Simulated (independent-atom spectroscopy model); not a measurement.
# Electron backscattering and penetration of Ba₂TaCoO₆

Material: Ba₂TaCoO₆, density 7.771 g/cm³ (from a DFT-relaxed cell). Monte Carlo simulation with 6000 electron tracks, free-atom Dirac elastic cross sections and the Joy-Luo stopping power; no straggling, secondaries or channelling.

Beam tilt 45° from the normal.

```
beam (keV)  backscatter coefficient  mean exit energy / beam energy  depth holding 99 % of tracks (nm)  median deposition depth (nm)  radius holding 90 % of exits (nm)
         7                     0.46                            0.75                                220                            59                                130
        10                     0.46                            0.76                                380                           100                                210
        15                     0.47                            0.77                                730                           200                                420
```

Run: 1.1 s of CPU time on 1 thread of Intel(R) Xeon(R) Processor @ 2.60GHz (shared host), peak memory 0.87 GiB.
